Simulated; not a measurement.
Data:

CaCu₅:
```cif
data_CaCu5
_chemical_formula_sum 'Ca1 Cu5'
_space_group_name_H-M_alt 'P6/mmm'
_space_group_IT_number 191
_space_group_name_Hall '-P 6 2'
_cell_length_a 5.12382
_cell_length_b 5.12382
_cell_length_c 4.04616
_cell_angle_alpha 90.000
_cell_angle_beta 90.000
_cell_angle_gamma 120.000
loop_
_atom_site_label
_atom_site_type_symbol
_atom_site_symmetry_multiplicity
_atom_site_Wyckoff_symbol
_atom_site_fract_x
_atom_site_fract_y
_atom_site_fract_z
_atom_site_occupancy
Ca1 Ca 1 a 0.00000 0.00000 0.00000 1
Cu1 Cu 2 c 0.33333 0.66667 0.00000 1
Cu2 Cu 3 g 0.50000 0.50000 0.50000 1
```

This is the PBE-relaxed structure.

Question: All from plane-wave PAW PBE, unless another level is named. Give the density of states at the Fermi level.

Answer: 0.40 states/eV per atom (mean over ±0.08 eV).

Question: Give the formation energy from the elements (no fitted shifts).

Answer: -0.13 eV/atom.

The workflow started from a Materials Project entry (that database holds measured and hypothetical structures alike); the Crystallography Open Database copy checked does not list it. Its standing as an ambient phase is unchecked. Symmetry was held in the PBE relaxation; whether a distortion lowers the energy is not shown. No spin polarisation was allowed. The references are the lowest solids computed at this level, not always the standard phases.

Potentials: the later of the program's two PAW sets.
